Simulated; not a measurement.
A starting guess for Zr₂C:

```
CELL_PARAMETERS angstrom
      4.54808     0.00000     0.00000
      0.00000     4.54808     0.00000
      0.00000     0.00000     6.93967
ATOMIC_POSITIONS crystal
  Zr 0.00000 0.00000 0.00000
  Zr 0.50000 0.50000 0.00000
  Zr 0.50000 0.00000 0.27000
  Zr 0.00000 0.50000 0.73000
  C  0.50000 0.00000 0.70000
  C  0.00000 0.50000 0.30000
```

Question: What pressure and largest force component does DFT-PBEsol with PAW potentials find here?

Answer: -15.9 GPa and 4.60 eV/Å.

Question: Cell and atoms are relaxed under the start's symmetry. What changes?

Answer: The volume shrinks by 37.5 % and the energy changes by -1879 meV/atom; space group P4/nmm. Structure at the end of this first relaxation, on a coarse k-mesh:
```
CELL_PARAMETERS angstrom
      3.60002     0.00000     0.00000
      0.00000     3.60002     0.00000
      0.00000     0.00000     6.92148
ATOMIC_POSITIONS crystal
  Zr 0.00000 0.00000 0.00000
  Zr 0.50000 0.50000 0.00000
  Zr 0.50000 0.00000 0.36986
  Zr 0.00000 0.50000 0.63014
  C  0.50000 0.00000 0.72906
  C  0.00000 0.50000 0.27094
```

A made-up cell: these elements were put on the sites of a structure type; neither database checked (COD, Materials Project) lists it. Whether it is the stable phase at ambient conditions was not checked. Symmetry was held in the PBEsol relaxation; whether a distortion lowers the energy is not shown. No spin polarisation was allowed.

Potentials: the later of the program's two PAW sets.
